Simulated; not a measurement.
Structures of Si2Sb: which is lowest?

Plane-wave DFT with scalar-relativistic PAW potentials, cutoff 420 eV, Γ-centred meshes chosen by cell and gap, Gaussian smearing with energies taken to zero width. Every cell was relaxed (cell and atoms) in a run of its own, within the symmetry of its start. Functional: PBE.

Relaxed structures (starts from databases or built by putting these elements on another compound's sites):
A. I4/mmm, 3 atoms in the computed cell, a = 3.330 Å, c = 12.222 Å; sites (symmetry × multiplicity) Si 4mm × 4, Sb 4/mmm × 2; start: built
B. P6/mmm, 3 atoms in the computed cell, a = 4.249 Å, c = 3.815 Å; sites (symmetry × multiplicity) Sb 6/mmm × 1, Si -6m2 × 2; start: built

**Question.** Rank them by energy. Could pressure change the order?

**Answer.**
| structure | group | E − E(lowest) (meV/atom) | V (Å³/atom) | gap on mesh (eV) |
| --- | --- | --- | --- | --- |
| A | I4/mmm | 0.0 | 22.59 | 0.00 |
| B | P6/mmm | 125 | 19.88 | 0.00 |

A is lowest, 125 meV/atom under B. B is denser by 2.70 Å³/atom, so pressure favours it: ΔE/ΔV, with ΔE in eV and 1 eV/Å³ = 160.2 GPa, gives about 7 GPa for equal enthalpy if both cells were rigid, a rough figure since the two compress differently. Other structures may lie lower than all of these, and vibrations aren't counted.

Spin-orbit coupling is left out, which matters for the bands of heavy elements.

Cost: of two timed runs behind this (PBE cell relaxation; inputs of 3 atoms), the shorter took 35 s of wall time and the longer 3.8 min, on one thread of Arm Neoverse V1 or Intel Xeon Platinum 8488C (Sapphire Rapids). Launch command: `dft run input.yaml --threads 1 --pin off --max-ram 2560MiB --backend cpu --events-out ev --progress --plain --runs-dir out`. The hosts were shared, and the program was a development build.
